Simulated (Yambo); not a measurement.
Material: TlCl (rock salt, space group Fm-3m, No. 225); a = b = c = 4.4765 Å, α = β = γ = 60.00° (2 atoms in the cell). Cell and atoms were relaxed with PBEsol from Materials Project entry mp-569639, within its symmetry.

With norm-conserving PBE (stringent potentials; Quantum ESPRESSO, 90 Ry, scalar-relativistic), the gap between the mesh's edge points (L → L) is 2.243 eV.

Q: What does a G0W0 run in Yambo give for it (4×4×4 Γ-centred k mesh, bands 5 to 288 and a 15 Ry block in the screening, 288 bands in G with the Bruneval-Gonze terminator, plasmon pole fitted at 27.2 eV)?

A: The correction is 1.461 eV, giving 3.704 eV, 1.7 times the PBE value.  Nearest settings tried, and what they do to the gap: 150 bands in G: +4 meV; 150 bands in W, 150 bands in G: -47 meV; 9 Ry block (229 vectors against 459): -87 meV. Not varied: mesh. So the settings aren't converged at that level. Spin-orbit coupling is left out; with 6p states at a band edge it can lower the gap by many tenths of an eV, most of a small gap.

This is not the ordinary phase of the substance; no match was found in the copy of COD used, and its stability was not checked.
